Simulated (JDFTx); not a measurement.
An input for JDFTx (a modified build) (CsH(100), linear PCM (GLSSA13), water, 2 M NaF; bohr, hartree) and the course of its log:

```
lattice \
  8.5285533976 0.0000000000 0.0000000000 \
  0.0000000000 8.5285533976 0.0000000000 \
  0.0000000000 0.0000000000 48.3769887904
coords-type Lattice
ion Cs 0.5000000000 0.5000000000 -0.1877834560 0
ion Cs 0.0000000000 0.0000000000 -0.0623291990 0
ion Cs 0.5000000000 0.5000000000 0.0623291990 0
ion Cs 0.0000000000 0.0000000000 0.1877834560 0
ion H 0.0000000000 0.0000000000 -0.1854846975 0
ion H 0.5000000000 0.5000000000 -0.0623291990 0
ion H 0.0000000000 0.0000000000 0.0623291990 0
ion H 0.5000000000 0.5000000000 0.1854846975 0
ion-species pseudo/cs_pbe_v1.upf
ion-species pseudo/h_pbe_v1.4.upf
elec-cutoff 20 100
elec-ex-corr gga-PBE
coulomb-interaction Slab 001
coulomb-truncation-embed 0 0 0
kpoint-folding 4 4 1
elec-smearing Fermi 0.003
elec-n-bands 26
target-mu -0.003307
electronic-scf nIterations 100 energyDiffThreshold 1e-07
fluid LinearPCM
pcm-variant GLSSA13
fluid-solvent H2O
fluid-cation Na+ 2
fluid-anion F- 2
fluid-minimize nIterations 400 knormThreshold 1e-12
wavefunction read f0.wfns
elec-initial-eigenvals f0.eigenvals
elec-initial-fillings read f0.fillings
fluid-initial-state f0.fluidState
dump-name f0_u0.$VAR
dump End State Ecomponents EigStats BandEigs Forces ElecDensity IonicPositions Fillings Kpoints Dtot FluidDebug BoundCharge FluidDensity
```

```
[one cycle in 5 is shown, and the last three; fluid-solver lines are left out]
	FillingsUpdate:  mu: -0.003307000  nElectrons: 41.219310
SCF: Cycle:  0   G: -83.791274955420903   dG: +1.203e-02   |Residual|: 2.382e-02   |deigs|: 2.681e-09
	FillingsUpdate:  mu: -0.003307000  nElectrons: 41.446872
SCF: Cycle:  5   G: -83.839416065668530   dG: +6.828e-04   |Residual|: 3.163e-02   |deigs|: 1.797e-04
	FillingsUpdate:  mu: -0.003307000  nElectrons: 41.066723
SCF: Cycle: 10   G: -83.842679120623700   dG: +2.635e-03   |Residual|: 2.730e-02   |deigs|: 6.111e-04
	FillingsUpdate:  mu: -0.003307000  nElectrons: 41.637638
SCF: Cycle: 15   G: -83.885285131033072   dG: -2.715e-02   |Residual|: 3.972e-02   |deigs|: 3.407e-03
	FillingsUpdate:  mu: -0.003307000  nElectrons: 41.114715
SCF: Cycle: 20   G: -83.861756998960090   dG: +8.037e-03   |Residual|: 3.097e-02   |deigs|: 1.536e-03
	FillingsUpdate:  mu: -0.003307000  nElectrons: 40.569293
SCF: Cycle: 25   G: -83.818850660801317   dG: -6.691e-03   |Residual|: 1.341e-02   |deigs|: 2.073e-03
	FillingsUpdate:  mu: -0.003307000  nElectrons: 41.226447
SCF: Cycle: 30   G: -83.863540041089280   dG: -8.281e-03   |Residual|: 3.081e-02   |deigs|: 1.512e-03
	FillingsUpdate:  mu: -0.003307000  nElectrons: 40.703672
SCF: Cycle: 35   G: -83.833573661564984   dG: +1.429e-02   |Residual|: 1.846e-02   |deigs|: 2.324e-03
	FillingsUpdate:  mu: -0.003307000  nElectrons: 40.395245
SCF: Cycle: 40   G: -83.816805254938558   dG: +5.410e-02   |Residual|: 1.072e-02   |deigs|: 8.092e-03
	FillingsUpdate:  mu: -0.003307000  nElectrons: 41.409306
SCF: Cycle: 45   G: -83.873331714279288   dG: -2.891e-02   |Residual|: 3.737e-02   |deigs|: 3.370e-03
	FillingsUpdate:  mu: -0.003307000  nElectrons: 40.631205
SCF: Cycle: 50   G: -83.828830553974242   dG: +1.714e-02   |Residual|: 1.501e-02   |deigs|: 2.895e-03
	FillingsUpdate:  mu: -0.003307000  nElectrons: 40.368743
SCF: Cycle: 55   G: -83.815579533168531   dG: +9.944e-03   |Residual|: 1.037e-02   |deigs|: 6.828e-04
	FillingsUpdate:  mu: -0.003307000  nElectrons: 40.310960
SCF: Cycle: 60   G: -83.810487172382665   dG: +6.358e-03   |Residual|: 6.584e-03   |deigs|: 1.434e-03
	FillingsUpdate:  mu: -0.003307000  nElectrons: 40.218842
SCF: Cycle: 65   G: -83.807769091178471   dG: +6.713e-04   |Residual|: 4.652e-03   |deigs|: 2.129e-04
	FillingsUpdate:  mu: -0.003307000  nElectrons: 40.418448
SCF: Cycle: 70   G: -83.818595522647385   dG: -9.452e-03   |Residual|: 1.040e-02   |deigs|: 2.204e-03
	FillingsUpdate:  mu: -0.003307000  nElectrons: 40.179651
SCF: Cycle: 75   G: -83.806902942869343   dG: -1.105e-03   |Residual|: 4.420e-03   |deigs|: 5.149e-04
	FillingsUpdate:  mu: -0.003307000  nElectrons: 40.137640
SCF: Cycle: 80   G: -83.805535519988865   dG: -2.908e-04   |Residual|: 3.134e-03   |deigs|: 2.356e-04
	FillingsUpdate:  mu: -0.003307000  nElectrons: 40.251719
SCF: Cycle: 85   G: -83.808875297591953   dG: -3.187e-03   |Residual|: 5.520e-03   |deigs|: 1.262e-03
	FillingsUpdate:  mu: -0.003307000  nElectrons: 41.229262
SCF: Cycle: 90   G: -83.867808888431270   dG: +6.598e-03   |Residual|: 3.198e-02   |deigs|: 9.070e-04
	FillingsUpdate:  mu: -0.003307000  nElectrons: 41.304977
SCF: Cycle: 95   G: -83.839458804973290   dG: +1.964e-02   |Residual|: 2.941e-02   |deigs|: 3.250e-03
	FillingsUpdate:  mu: -0.003307000  nElectrons: 40.714826
SCF: Cycle: 97   G: -83.837545578178009   dG: +4.563e-03   |Residual|: 2.111e-02   |deigs|: 5.936e-04
	FillingsUpdate:  mu: -0.003307000  nElectrons: 40.647123
SCF: Cycle: 98   G: -83.833107655502502   dG: +4.438e-03   |Residual|: 1.907e-02   |deigs|: 6.781e-04
	FillingsUpdate:  mu: -0.003307000  nElectrons: 40.390279
SCF: Cycle: 99   G: -83.816897909541694   dG: +1.621e-02   |Residual|: 1.075e-02   |deigs|: 1.363e-03
SCF: None of the convergence criteria satisfied after 100 iterations.
IonicMinimize: Iter:   0  G: -83.816897909541694  |grad|_K:  0.000e+00
IonicMinimize: Converged (|grad|_K<1.000000e-04).
```

This run gave no converged result. The electronic loop ended without meeting its threshold, so the last energy, electron count and forces aren't results.
